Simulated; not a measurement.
NiO:
```
CELL_PARAMETERS angstrom
      2.54145     0.00000     0.00000
      0.00000     2.54145     0.00000
      0.00000     0.00000     2.54145
ATOMIC_POSITIONS crystal
  Ni 0.00000 0.00000 0.00000
  O  0.50000 0.50000 0.50000
```

Relaxed with HSE06. Special points in fractions of this cell's reciprocal vectors: Γ (0.000, 0.000, 0.000); X (0.000, 0.500, 0.000); M (0.500, 0.500, 0.000); R (0.500, 0.500, 0.500).

### Question
List the band energies nearest the Fermi level at these points for HSE06 (plane waves, PAW).

### Answer
In eV from the Fermi level; about four levels below and three above (degenerate sets whole), none deeper than 8.9 eV; … stands for higher levels left out; points with the same levels are listed once.

```json
[
 {"k": "Γ", "below": "-3.36 -3.36 -3.36 -1.07 -1.07 -1.07", "above": "2.77 …"},
 {"k": "X", "below": "-4.69 -4.69 -4.06 -1.42 -1.05", "above": "1.08 1.08 8.44"},
 {"k": "M", "below": "-1.78 -1.78 -1.72 -1.32", "above": "7.87 …"},
 {"k": "R", "below": "-8.14 -8.14 -8.14 -1.24 -1.24", "above": "1.37 1.37 1.37"}
]
```

Space group Pm-3m (CsCl type). The cell is a constructed one: a structure type filled with these elements; neither database checked (COD, Materials Project) lists it. It is not the phase usual at ambient conditions (space group No. 225). The HSE06 relaxation kept the symmetry of its start; whether a distortion lowers the energy is not shown. The workflow began spin-polarised and lost its moments. The cell computed holds one magnetic atom, so no antiferromagnetic order was within reach. The hybrid run found no gap, on a 9×9×9 k-mesh: bands cross the Fermi level between these points.

Potentials: the later of the program's two PAW sets.
